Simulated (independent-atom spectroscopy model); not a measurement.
## Ce₂CdPd₂: microprobe k-ratios

Material: Ce₂CdPd₂, density 8.522 g/cm³ (from a DFT-relaxed cell). k-ratios are calculated against notional pure-element standards by Monte Carlo with 8000 tracks; absorption is included, secondary fluorescence is not, and H to Be give no line.

Beam 20 keV at normal incidence, take-off angle 40°.

```
 line  mass share (%)  k-ratio  k / mass fraction  escaping fraction  mean depth (nm)
Ce Lα            46.3    0.409               0.88               0.82              290
Cd Lα            18.6    0.178               0.96               0.78              310
Pd Lα            35.1    0.324               0.92               0.73              320
```

Run: 0.80 s of CPU time on 1 thread of Intel(R) Xeon(R) Processor @ 2.60GHz (shared host), peak memory 0.87 GiB. The time includes the standards where they had not yet been cached.
